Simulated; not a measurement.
NiBr₂:
```
NiBr2
1.0
    1.83290     1.05823     6.40215
   -1.83290     1.05823     6.40215
    0.00000    -2.11645     6.40215
Ni Br
1 2
Direct
  0.00000   0.00000   0.00000
  0.25955   0.25955   0.25955
  0.74045   0.74045   0.74045
```
The run started spin-polarised and ended ferromagnetic.

This is the r²SCAN-relaxed structure. Cartesian axes are those of the cell as given.

**Question.** All from DFT-r²SCAN with PAW potentials, unless another level is named. Estimate the band gap.

**Answer.** 1.74 eV (indirect).

**Question.** Predict the smallest direct gap on the standard path.

**Answer.** 1.93 eV.

**Question.** And the conduction-band minimum?

**Answer.** off the standard path, at k = (0.266, 0.266, -0.500).

**Question.** Next, the valence-band maximum?

**Answer.** at T.

Space group R-3m. The first step of the workflow began from a Materials Project structure, measured or hypothetical; the Crystallography Open Database files this formula in space group No. 166, but the cells were not matched. Its standing as an ambient phase is unchecked. Symmetry was held in the r²SCAN relaxation; its stability against distortions is not shown here. The final state is ferromagnetic, chosen from 4 collinear starts compared on coarse meshes (ties went to the first, and starts can fall back to one state), not a proven ground state: ferromagnetic layers stacked antiparallel came out marginally lower in energy, with a gap of 1.86 eV on their mesh. Other orbital occupations within this spin state were not tried. No Hubbard U is applied. A crystal of weakly bound layers computed without a dispersion correction: the cell and the soft elastic constants depend strongly on that. Scalar-relativistic: spin–orbit coupling is off unless named, which matters more the heavier the elements.

Potentials: the later of the program's two PAW sets.
